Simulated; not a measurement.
Here is the system:

Sr₃SbN (anti-perovskite, space group No. 221), a = b = c = 5.132 Å, α = β = γ = 90.00°.

This is the PBEsol-relaxed structure.

Q: All from the unnamed program at the PBEsol level (PAW), unless another level is named. Predict the hole effective mass with spin–orbit coupling, band 1 of 2 at the edge.

A: 0.33 along [100], 0.17 along [110], 0.13 along [111] (mₑ).

Q: Next, the electron effective mass, band 1 of 2 at the edge?

A: 0.67 along [100], 0.24 along [110], 0.15 along [111] (mₑ).

Q: Give the formation energy from the elements (no fitted shifts).

A: -0.99 eV/atom.

Q: Predict the valence-band maximum.

A: at Γ.

Space group Pm-3m (anti-perovskite). The first step of the workflow began from a Materials Project structure, measured or hypothetical; the Crystallography Open Database copy checked does not list it. Whether it is the stable phase at ambient conditions was not checked. The PBEsol relaxation kept the symmetry of its start; its stability against distortions is not shown here. The references are the lowest solids computed at this level, not always the standard phases (solids in place of the gases). Scalar-relativistic: spin–orbit coupling is off unless named, which matters more the heavier the elements.

Potentials: the later of the program's two PAW sets.

Edges and masses are those of Kohn–Sham bands, whose gap is no quasiparticle gap.
